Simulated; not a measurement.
Relaxed structure of Al(CH3)3 on the (110) surface of Si, its top face closed with H, its bottom face closed with Cl, one molecule per 83.1 Å² (the molecule's atoms stand last):

```xyz
61
Lattice="7.6672 0.0000 0.0000 0.0000 10.8430 0.0000 0.0000 0.0000 29.1687" Properties=species:S:1:pos:R:3 pbc="T T T"
Si    1.9168    5.4215    9.6938
Si    1.9168    0.0000    9.6938
Si    5.7504    5.4215    9.6938
Si    5.7504    0.0000    9.6938
Si    3.8336    6.7769    9.6938
Si    3.8336    1.3554    9.6938
Si    0.0000    6.7769    9.6938
Si    0.0000    1.3554    9.6938
Si    3.8336    8.1323   11.6106
Si    3.8336    2.7108   11.6106
Si    0.0000    8.1323   11.6106
Si    0.0000    2.7108   11.6106
Si    5.7504    9.4877   11.6106
Si    5.7504    4.0661   11.6106
Si    1.9168    9.4877   11.6106
Si    1.9168    4.0661   11.6106
Si    5.7520    0.0125   13.4995
Si    5.7477    5.4299   13.5072
Si    1.9180    0.0081   13.5167
Si    1.9205    5.4283   13.5100
Si    0.0006    1.3499   13.5076
Si    0.0020    6.7614   13.4945
Si    3.8345    1.3503   13.5127
Si    3.8344    6.7745   13.5112
Si   -0.0072    2.7221   15.4074
Si   -0.0118    8.1168   15.4025
Si    3.8292    2.7237   15.4155
Si    3.8603    8.1389   15.4270
Si    1.9105    4.0616   15.4172
Si    1.9174    9.4386   15.4035
Si    5.7463    4.0642   15.4136
Si    5.7682    9.4936   15.4028
Cl    1.9173    4.6449    7.7940
Cl    1.9150   10.0586    7.7982
Cl    5.7499    4.6415    7.7956
Cl    5.7524   10.0678    7.7931
Cl    3.8374    7.5512    7.7930
Cl    3.8313    2.1279    7.7921
Cl   -0.0036    7.5463    7.7902
Cl    0.0023    2.1279    7.7919
H    -0.0159    1.8294   16.6112
H    -0.0361    7.2096   16.5946
H     3.8282    1.8356   16.6271
H     3.8680    7.2480   16.6354
H     1.9098    4.9494   16.6303
H     1.8980   10.3551   16.6271
H     5.7504    4.9510   16.6268
H     5.8069   10.3858   16.6060
Al    2.0592   10.0294   18.7454
C     1.4261    8.1697   18.9341
H     1.6705    7.8453   19.9601
H     0.3409    8.0579   18.8108
H     1.9210    7.4534   18.2630
C     3.9979   10.3607   18.9003
H     4.3436   11.2475   18.3506
H     4.2262   10.5472   19.9642
H     4.6170    9.5066   18.5914
C     0.7978   11.5129   19.0546
H     1.1631   12.4834   18.6923
H    -0.1965   11.3352   18.6208
H     0.6495   11.6160   20.1430
```

All numbers below come from DFT PBE+D3(BJ), scalar-relativistic, plane waves, PAW. Plane waves to 420 eV, a k mesh through Γ of 2×2×1 on the computed 61-atom cell and Gaussian smearing (0.05 eV); no spin polarisation. The cell repeats along c with a dipole correction in the vacuum.

The slab and the molecular layer are also computed alone at these places.

Problem. How does the adsorption energy per molecule split into interaction and deformation?

Solution. E_ads = -0.521 eV: interaction of the rigid parts -0.563 eV, deformation of the slab +0.019 eV, deformation of the molecule with its lateral interactions +0.022 eV.

Problem. How much charge moves across the plane at z = 17.45 Å, midway between slab and molecule?

Solution. About 0.02 electrons a cell move up to the molecule; half the integral of |Δρ| is 0.22 e.

Cost: 6 runs of about 3.3 core-hours in all, on Arm Neoverse V2 (shared hosts).